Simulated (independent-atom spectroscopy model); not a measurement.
## SmGa₄Co: ion backscattering

Material: SmGa₄Co, density 7.802 g/cm³ (from a cell in the Crystallography Open Database). Simulated ion backscattering from a thin film (Rutherford cross sections with L'Ecuyer screening, mean atomic weights, no energy loss or resonances); ideal resolution, and atoms about as light as the ion give no peak.

Input settings:

```yaml
task: "rbs"
elements: ["Sm", "Ga", "Co"]
counts: [1, 4, 1]
density: 7.802   # g/cm^3
ion: "Li"
ion_energy: 3.0   # MeV
scattering_angle: 165   # deg
```

Conditions: 3 MeV ⁷Li ions, scattering angle 165°.

```
energy (keV)  assignment  relative intensity  kinematic factor  cross section (b/sr)
        1874          Co                18.7            0.6248                 0.947
        2017          Ga                99.2            0.6723                  1.26
        2497          Sm               100.0            0.8323                  5.07
```

**Question.** How do the shares of the listed intensity compare with the atomic fractions?

**Answer.** Sm: 45.9 % of the intensity, 16.7 % of the atoms; Ga: 45.5 % of the intensity, 66.7 % of the atoms; Co: 8.6 % of the intensity, 16.7 % of the atoms. The Rutherford cross section grows roughly as Z².
